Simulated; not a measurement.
Input:

CaI2:
```yaml
crystal:
  lattice:
    - [4.54383, 0.00000, 0.00000]
    - [-2.27192, 3.93508, 0.00000]
    - [0.00000, 0.00000, 7.86867]
  atoms:
    - { symbol: Ca, position: [0.00000, 0.00000, 0.00000] }
    - { symbol: I, position: [0.33333, 0.66667, 0.22406] }
    - { symbol: I, position: [0.66667, 0.33333, 0.77594] }
```

This is the PBE-relaxed structure.

Task: All from the unnamed program at the PBE level (PAW), unless another level is named. Give the band gap.

Result: 3.90 eV (indirect).

Task: What about the smallest direct gap on the standard path?

Result: 4.35 eV.

Task: Give the valence-band maximum.

Result: at Γ.

Task: Next, the conduction-band minimum?

Result: at M (3 equivalent valleys).

Space group P-3m1 (CdI2 type). The first step of the workflow began from a Materials Project structure, measured or hypothetical; the Crystallography Open Database files this formula in space group No. 164, but the cells were not matched. Its standing as an ambient phase is unchecked. The cell was relaxed with PBE under the symmetry of its start; its stability against distortions is not shown here. The volume lies over 15 % above that of the usual cell of this phase: another minimum, or an error of the functional. A crystal of weakly bound layers computed without a dispersion correction: the cell and the soft elastic constants depend strongly on that. Scalar-relativistic: spin–orbit coupling is off unless named, which matters more the heavier the elements.

Potentials: the later of the program's two PAW sets.
